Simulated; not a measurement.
CeRh in space group Cmcm (No. 63; Ce on 4c, Rh on 4c), r²SCAN (plane waves, PAW), all energies at zero smearing, with the estimated change up to a 700 eV cutoff added, with one set of potentials and settings (totals compare only within such a set). Cell of 4 atoms (2 Ce, 2 Rh): -26013.128 eV.

```tsv
element	reference phase	E (eV/atom)
Ce	Fm-3m, 1 atoms in the cell	-6589.7028
Rh	Fm-3m, 1 atoms in the cell	-6415.2735
```

Formation energy per atom, worked out: (-26013.128 − 2×(-6589.7028) − 2×(-6415.2735))/4 = -0.794 eV/atom (-77 kJ per mol of atoms), at 0 K, without zero-point energy or fitted corrections.

The workflow started from a Materials Project entry (that database holds measured and hypothetical structures alike); the Crystallography Open Database copy checked does not list it. Its standing as an ambient phase is unchecked. The r²SCAN relaxation kept the symmetry of its start; its stability against distortions is not shown here. The workflow began spin-polarised and lost its moments. The 4f shell is in the valence. No Hubbard U is applied. The references are the lowest solids computed at this level, not always the standard phases. The fcc Ce reference is a state without magnetic moments, and its 4f shell may not be in its lowest state; if a lower one exists, the formation energy printed here is too negative. Spin–orbit coupling is left out wherever it is not named.

Potentials: the later of the program's two PAW sets.
